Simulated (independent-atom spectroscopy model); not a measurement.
Model calculation of the specular X-ray reflectivity by Parratt recursion with Névot-Croce roughness and Henke factors; no beam divergence or background; θ is the grazing angle of incidence, not 2θ. Photon energy 17479.3 eV (λ = 0.7093 Å).

Q: A film of WS₂ lies on SiO₂ (density 2.2 g/cm³, roughness 0.71 nm). What thickness, density and surface roughness give this curve?

(θ (°), log₁₀ R): (0.070, -0.03), (0.090, -0.04), (0.110, -0.05), (0.130, -0.08), (0.150, -0.13), (0.170, -0.32), (0.190, -1.36), (0.210, -1.07), (0.230, -1.30), (0.250, -2.30), (0.270, -1.95), (0.290, -1.78), (0.310, -2.15), (0.330, -3.14), (0.350, -2.61), (0.370, -2.38), (0.390, -2.63), (0.410, -3.45), (0.430, -3.41), (0.450, -2.96), (0.470, -3.02), (0.490, -3.53), (0.510, -4.39), (0.530, -3.62), (0.550, -3.45), (0.570, -3.70), (0.590, -4.50), (0.610, -4.53), (0.630, -4.01), (0.650, -4.01), (0.670, -4.43), (0.690, -5.46), (0.710, -4.77), (0.730, -4.48), (0.750, -4.62), (0.770, -5.22), (0.790, -5.90), (0.810, -5.13), (0.830, -5.00), (0.850, -5.27), (0.870, -6.11), (0.890, -6.12), (0.910, -5.58), (0.930, -5.58), (0.950, -5.98), (0.970, -7.07), (0.990, -6.44), (1.010, -6.10), (1.030, -6.21), (1.050, -6.76), (1.070, -7.78), (1.090, -6.87), (1.110, -6.68), (1.130, -6.89), (1.150, -7.62), (1.170, -8.10), (1.190, -7.38), (1.210, -7.31), (1.230, -7.63), (1.250, -8.60)

A: The curve was made with thickness 21.2 nm, density 7.28 g/cm³ and roughness 0.72 nm. In a fit the fringe spacing fixes the thickness, the fringe contrast, and the critical angle where the film's is the higher one, the density, and the decay at high angle the roughness. Three successive clear minima on this grid, from 0.97° to 1.17°, give λ/(2Δsin θ) ≈ 20 nm without a refraction correction.
